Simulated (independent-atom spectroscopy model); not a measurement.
**X-ray reflectivity of Fe / In / Al₂O₃**

Calculated: specular X-ray reflectivity by Parratt recursion with Névot-Croce roughness and Henke factors; no beam divergence or background; θ is the grazing angle of incidence, not 2θ. Photon energy 8047.8 eV; layers from the top.

```tsv
layer	density (g/cm³)	thickness (nm)	roughness of its top (nm)
Fe	7.26	4.53	1
In	6.32	6.75	0.71
Al₂O₃	3.95	substrate	0.48
```

| θ (°) | log₁₀ R |
| --- | --- |
| 0.1 | -0.03 |
| 0.15 | -0.05 |
| 0.2 | -0.08 |
| 0.25 | -0.12 |
| 0.3 | -0.25 |
| 0.35 | -0.47 |
| 0.4 | -0.78 |
| 0.45 | -1.20 |
| 0.5 | -1.64 |
| 0.55 | -1.88 |
| 0.6 | -1.94 |
| 0.65 | -2.03 |
| 0.7 | -2.19 |
| 0.75 | -2.47 |
| 0.8 | -2.87 |
| 0.85 | -3.41 |
| 0.9 | -3.82 |
| 0.95 | -3.71 |
| 1 | -3.62 |
| 1.05 | -3.70 |
| 1.1 | -3.95 |
| 1.15 | -4.45 |
| 1.2 | -5.52 |
| 1.25 | -5.12 |
| 1.3 | -4.58 |
| 1.35 | -4.41 |
| 1.4 | -4.42 |
| 1.45 | -4.56 |
| 1.5 | -4.84 |
| 1.55 | -5.32 |
| 1.6 | -6.26 |
| 1.65 | -6.68 |
| 1.7 | -5.86 |
| 1.75 | -5.64 |
| 1.8 | -5.62 |
| 1.85 | -5.72 |
| 1.9 | -5.88 |
| 1.95 | -6.04 |
| 2 | -6.15 |
| 2.05 | -6.20 |

The reflectivity stays below one half from 0.35° on. Away from its ends the grid shows 3 minima deeper than 0.02 in log₁₀ R, and log₁₀ R is -6.2 at 2.05°.
